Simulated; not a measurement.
CsF:
Space group Fm-3m (No. 225); a = b = c = 5.9562 Å, α = β = γ = 90.00°

```csv
atom,site,symmetry,x,y,z
Cs,4a,m-3m,0.0000,0.0000,0.0000
F,4b,m-3m,0.5000,0.5000,0.5000
```
(The calculation used a cell of 2 atoms; values per cell refer to that cell.)

Relaxed with PBEsol. The unnamed program at the PBEsol level (PAW) gives a gap of 5.39 eV.

Question: What gap does HSE06 give on the same cell (PAW)?

Answer: 7.36 eV, 1.98 eV more. The hybrid was solved on a coarser mesh and at special points; its gap is the smallest among all of these.

| k | v1 PBEsol | c1 PBEsol | v1 HSE06 | c1 HSE06 |
|---|---|---|---|---|
| Γ | -0.41 | 5.39 | -0.47 | 7.36 |
| X | 0.00 | 5.64 | … | … |
| L | -0.86 | 6.64 | … | … |
| W | -0.12 | 7.58 | … | … |
| K | -0.07 | 6.56 | … | … |

Question: Top valence (v1) and lowest conduction level (c1) in eV from each method's valence maximum (which need not be a listed point): supply the withheld HSE06 values.

Answer: 
- X, v1 HSE06: 0.00
- X, c1 HSE06: 7.49
- W, v1 HSE06: -0.13
- W, c1 HSE06: 9.50
- K, v1 HSE06: -0.08
- K, c1 HSE06: 8.45
- L, v1 HSE06: -0.95
- L, c1 HSE06: 8.52

Cost on shared cores: the PBEsol run (SCF on a 8×8×8 mesh, then bands and DOS) around 7 core-seconds (rough), the HSE06 run (SCF on 6×6×6, then a few points) around 80 core-seconds (rough); the tasks are unlike.

The PBEsol relaxation kept the symmetry of its start; of distortions, only those at the zone centre were tested. Scalar-relativistic: spin–orbit coupling is off unless named, which matters more the heavier the elements.

Potentials: the later of the program's two PAW sets.
